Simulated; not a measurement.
MoIr₃:
```xyz
4
Lattice="3.8471 0.0000 0.0000 0.0000 3.8471 0.0000 0.0000 0.0000 3.8471" Properties=species:S:1:pos:R:3 pbc="T T T"
Ir     0.0000     1.9236     1.9236
Ir     1.9236     1.9236     0.0000
Ir     1.9236     0.0000     1.9236
Mo     0.0000     0.0000     0.0000
```

Relaxed with PBEsol. Special points in fractions of this cell's reciprocal vectors: Γ (0.000, 0.000, 0.000); X (0.000, 0.500, 0.000); M (0.500, 0.500, 0.000); R (0.500, 0.500, 0.500).

**Question.** List the band energies nearest the Fermi level at these points for DFT-PBEsol with PAW potentials.

**Answer.** In eV from the Fermi level; about four levels below and three above (degenerate sets whole), none deeper than 8.9 eV; points with the same levels are listed once.

```
k                          below                above
-  -----------------------------  -------------------
Γ  -3.47 -3.47 -3.47 -0.81 -0.81  0.85 1.48 1.48 1.48
X        -0.64 -0.64 -0.24 -0.06       1.06 1.48 3.01
M        -1.38 -0.40 -0.04 -0.04       2.95 2.95 4.32
R        -0.83 -0.19 -0.19 -0.19       0.89 0.89 0.89
```

Space group Pm-3m (Cu3Au type). The cell is a constructed one: a structure type filled with these elements; neither database checked (COD, Materials Project) lists it. COD files the formula under space group No. 194. Whether it is the stable phase at ambient conditions was not checked. Symmetry was held in the PBEsol relaxation; whether a distortion lowers the energy is not shown. The run is not spin-polarised. Scalar-relativistic: spin–orbit coupling is off unless named, which matters more the heavier the elements.

Potentials: the earlier of the program's two PAW sets. The files were generated under PBE; for other functionals the program regenerates the frozen cores, and for LDA and PBEsol the local potential too.
